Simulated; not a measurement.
A starting guess for AlRu:

```
CELL_PARAMETERS angstrom
      3.09089     0.00000     0.00000
      0.00000     3.09089     0.00000
      0.00000     0.00000     3.09089
ATOMIC_POSITIONS crystal
  Al 0.00000 0.00000 0.00000
  Ru 0.50000 0.50000 0.50000
```

**Question.** What pressure does DFT-r²SCAN with PAW potentials find here?

**Answer.** -18.7 GPa.

**Question.** Cell and atoms are relaxed under the start's symmetry. What changes?

**Answer.** The volume shrinks by 10.1 % and the energy changes by -96 meV/atom; space group Pm-3m. Structure at the end of this relaxation, on an 11×11×11 k-mesh:
```
CELL_PARAMETERS angstrom
      2.98285     0.00000     0.00000
      0.00000     2.98285     0.00000
      0.00000     0.00000     2.98285
ATOMIC_POSITIONS crystal
  Al 0.00000 0.00000 0.00000
  Ru 0.50000 0.50000 0.50000
```

Symmetry was held in the r²SCAN relaxation. The run is not spin-polarised.

Potentials: the later of the program's two PAW sets.
